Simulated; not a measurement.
Problem. Each is relaxed and computed with r²SCAN in a plane-wave PAW code. Which is the only metal?
(A) TiH2, I4/mmm (H on 4d, Ti on 2a)
(B) K2MgH4, I4/mmm (K on 4e, Mg on 2a, H on 4c, H on 4e)
(C) NaH, rock salt
(D) Rb2NiO2, I4/mmm (Rb on 4e, Ni on 2a, O on 4e)

Solution. A, TiH2, I4/mmm (H on 4d, Ti on 2a). TiH2: metal; K2MgH4: gap 4.03 eV (indirect); Rb2NiO2: gap 1.80 eV (indirect); NaH: gap 4.40 eV (indirect). Spin orders computed, not proven ground states: Rb2NiO2, I4/mmm (Rb on 4e, Ni on 2a, O on 4e) ferromagnetic. Standing as an ambient phase not checked: TiH2, I4/mmm (H on 4d, Ti on 2a); K2MgH4, I4/mmm (K on 4e, Mg on 2a, H on 4c, H on 4e); Rb2NiO2, I4/mmm (Rb on 4e, Ni on 2a, O on 4e). All cells were relaxed under the symmetry of their starts (and spin orders); stability against distortions was not tested throughout. Rows with no word on spin ran without spin polarisation. No Hubbard U is applied. Spin–orbit coupling is left out wherever it is not named.

Potentials: the later of the program's two PAW sets.
